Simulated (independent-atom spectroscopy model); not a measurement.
**Photoelectron survey of KYP₂O₇**

Material: KYP₂O₇, density 3.141 g/cm³ (from a DFT-relaxed cell). Peak areas are calculated for a homogeneous solid (computed cross sections, dipole angular factors, TPP-2M paths, tabulated binding energies of the elements, no chemical shifts). The TPP-2M gap parameter is set to 0, which shortens the paths if the solid is an insulator. The tabulated P 2p energy lies about 5 eV above that of elemental phosphorus, near the values of phosphates. Listed are full shells bound by more than 14 eV, with kinetic energy above 150 eV and area above 1 % of the strongest (a doublet is listed only if both partners pass the cuts on binding and kinetic energy, and then whole if its stronger partner passes 1 %); Auger lines and the 2s levels of N, O and F are left out, and shallow levels are bands in real solids.

Conditions: photon energy 1486.7 eV, 60° between source and analyser.

Peaks as binding energy (eV) (assignment, relative intensity): 16.2 (P 3s, 1.5), 18.3 (K 3p, 2.4), 23.1 (Y 4p3/2, 4.0), 24.4 (Y 4p1/2, 2.1), 34.8 (K 3s, 1.9), 43.8 (Y 4s, 2.2), 135.3 (P 2p3/2, 9.6), 136.2 (P 2p1/2, 4.9), 155.8 (Y 3d5/2, 21.2), 157.7 (Y 3d3/2, 14.6), 189.3 (P 2s, 14.8), 294.6 (K 2p3/2, 14.6), 297.3 (K 2p1/2, 7.5), 298.8 (Y 3p3/2, 27.0), 310.6 (Y 3p1/2, 13.8), 378.6 (K 2s, 12.8), 392.0 (Y 3s, 10.9), 532.0 (O 1s, 100.0).
